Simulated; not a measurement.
Ta$_{2}$CF$_{2}$:
```
CELL_PARAMETERS angstrom
      2.97059     0.00000     0.00000
     -1.48530     2.57261     0.00000
      0.00000     0.00000    37.00000
ATOMIC_POSITIONS crystal
  F  0.00000 0.00000 0.42498
  Ta 0.66667 0.33333 0.46339
  C  0.00000 0.00000 0.50000
  Ta 0.33333 0.66667 0.53661
  F  0.00000 0.00000 0.57502
```
The layer is periodic in x and y and isolated along z.

In-plane strain on the r²SCAN+D4-relaxed layer, atoms relaxed; r²SCAN+D4 in a plane-wave PAW code. Strained cells keep their symmetry and size, so buckling under compression is not allowed; words on stability below refer to the unstrained layer.

```csv
strain x / y (%),ΔE (meV/atom),tension xx (N/m),tension yy (N/m),thickness (Å),work function (eV)
-4 / -4,72.0,-20.45,-20.45,5.68,3.99
-2 / -2,17.2,-9.43,-9.43,5.61,3.85
-1 / 0,1.6,-3.29,-1.18,5.57,3.81
0 / 0,0.0,0.00,0.00,5.55,3.79
1 / 0,1.4,2.92,1.19,5.54,3.78
2 / 2,15.7,7.86,7.86,5.49,3.77
4 / 4,59.9,14.39,14.39,5.44,3.75
```

Space group P-3m1 (M2XT2 MXene (hcp sites)-type). The layer was typed in or built on a layer type; whether it exists free-standing was not checked. The r²SCAN+D4 relaxation kept the symmetry of its start; its stability against distortions is not shown here. No spin polarisation was allowed. Spin–orbit coupling is left out wherever it is not named.

Potentials: the later of the program's two PAW sets.
